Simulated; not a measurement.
# LuCo$_{2}$Si$_{2}$: reading a single point

```
Si Lu Co
1.0
     0.00000    3.99655    0.00000
     3.99655    0.00000    0.00000
     1.99827    1.99827   -4.84964
Si Lu Co
2 1 2
Direct
  0.37000 0.37000 0.26000
  0.63000 0.63000 0.74000
  0.00000 0.00000 0.00000
  0.75000 0.25000 0.50000
  0.25000 0.75000 0.50000
```

Method: PBE, no spin polarisation; PAW, plane waves to 420 eV, 9×9×9 Γ-centred mesh, fermi-dirac occupations (width 0.0167 eV), atoms fixed.

Metal or insulator?

It is a metal, with about 3.7 states/eV a cell as the mean within 0.25 eV of the Fermi level, mostly Co d (63 %), Lu d (15 %) and Si p (15 %).

Which atom feels the largest force, and which way?

The largest is on Si1 (and as large on other atoms): 0.05 eV/Å, components (0.00, 0.00, 0.05). It makes 120° with the line to a nearest neighbour, Co4 at 2.31 Å.

Is it stable against the elements?

-0.76 eV an atom against the elements' usual phases (free molecules for gases, crystals otherwise, with no correction for O₂ or N₂), so it is bound against them; other compounds may still compete. Relaxing would lower it.

Give the Bader charges.

Bader charges in e: Lu +1.67, Co -0.53, Si -0.30. In the mean Lu gives up most and Co takes most.

Origin: a known structure type with other elements, at an estimated volume, so it need not be a known compound. Caveats: no spin polarisation, so a magnetic state may lie lower.

The run behind this (5 atoms in its input) took 69 s on one thread (processor not recorded). The program was a development build.
